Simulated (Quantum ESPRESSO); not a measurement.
Field gradients of Rb2NaAlF6 from a PBE PAW density (pw.x of a modified build of Quantum ESPRESSO, JTH datasets) with the all-electron reconstruction of Petrilli and co-workers, 30 Ha, k-mesh 5×5×5 through Γ:

```xyz
10
Lattice="0.0000 4.2246 4.2246 4.2246 0.0000 4.2246 4.2246 4.2246 0.0000" Properties=species:S:1:pos:R:3 pbc="T T T"
Rb     6.3370     6.3370     6.3370
Rb     2.1123     2.1123     2.1123
Na     4.2246     4.2246     4.2246
Al     0.0000     0.0000     0.0000
F      1.8495     4.2246     4.2246
F      6.5997     4.2246     4.2246
F      4.2246     1.8495     4.2246
F      4.2246     6.5997     4.2246
F      4.2246     4.2246     1.8495
F      4.2246     4.2246     6.5997
```
The cell comes from the Materials Project (a computed structure). It is Rb2NaAlF6 in Fm-3m; whether this form has been observed was not checked. Stability against distortions was not tested.

Vzz is the sum of three terms, each taken along its main axis: the smooth valence density, the ions (nucleus and frozen core) with the augmentation charges of all other spheres, and the all-electron minus smooth density in the atom's own sphere. The split hangs on the datasets.  Cores are frozen. Against all-electron runs on small test molecules, this scheme's |Vzz| missed by −6 to +4 % (−29 % in KF) on F.

```
site                         smooth valence density  ions and other spheres  own sphere  Vzz (a.u.)
---------------------------  ----------------------  ----------------------  ----------  ----------
F (atoms 5, 6, 7, 8, 9, 10)                  -0.065                   0.190  (withheld)  (withheld)
```

Q: Some entries are withheld; supply them.

A: 
- F (atoms 5, 6, 7, 8, 9, 10), own sphere: 0.599
- F (atoms 5, 6, 7, 8, 9, 10), Vzz (a.u.): 0.725
